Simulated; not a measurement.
Values for one crystal, relaxed and computed with an electronic-structure code at the r²SCAN level (PAW); other levels are named.

Volume per atom: 16.74 Å³
Electronic character: metallic (no gap)
Formation energy from the elements (no fitted shifts): -0.62 eV/atom
Density of states at the Fermi level: 0.37 states/eV per atom (mean over ±0.08 eV)

Q: Which compound is it?
(A) LaCoSi3, I4mm (La on 2a, Co on 2a, Si on 2a, Si on 4b)
(B) YSi2Ni2, I4/mmm (Y on 2a, Si on 4e, Ni on 4d)
(C) LaSi3Ru, I4mm (La on 2a, Si on 2a, Si on 4b, Ru on 2a)
(D) La3GaBr3, Pm-3m (La on 3c, Ga on 1b, Br on 3d)

A: A, LaCoSi3, I4mm (La on 2a, Co on 2a, Si on 2a, Si on 4b)

The first step of the workflow began from a Materials Project structure, measured or hypothetical; the Crystallography Open Database copy checked does not list it. Its standing as an ambient phase is unchecked. The r²SCAN relaxation kept the symmetry of its start; whether a distortion lowers the energy is not shown. The run is not spin-polarised. The references are the lowest solids computed at this level, not always the standard phases. Scalar-relativistic: spin–orbit coupling is off unless named, which matters more the heavier the elements.

Potentials: the later of the program's two PAW sets.
